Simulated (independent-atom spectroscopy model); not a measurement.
Calculated: angle-resolved photoelectron peak ratio of a uniform film on a substrate, with effective attenuation lengths from TPP-2M inelastic mean free paths (nominal band gaps) corrected for elastic scattering by the single-scattering albedo, Dirac-Hartree-Slater cross sections, magic-angle geometry in the dipole approximation. Angles are from the surface normal. Film HfN (13.06 g/cm³) on Si (2.33 g/cm³), photon energy 9251.7 eV, peaks Hf 3p3/2 (film) and Si 1s (substrate).

Attenuation lengths: 6.67 nm for the film peak in the film, 6.90 nm for the substrate peak in the film and 12.1 nm in the substrate.

**Question.** The model is R = R∞·[1 − exp(−d/(L_f cos θ))]/exp(−d/(L_s cos θ)), with L_f and L_s the lengths of the film and substrate peaks in the film, and R∞ = 1.991 the ratio of the two bulk signals. How thick is the film?

```csv
emission angle (°),film/substrate ratio
0,0.573
10,0.583
20,0.615
30,0.675
40,0.777
45,0.854
50,0.956
55,1.10
```

**Answer.** d = 1.7 nm. At normal emission 1 − exp(−d/L_f) = 0.225 and exp(−d/L_s) = 0.782, which gives R ≈ 0.573.
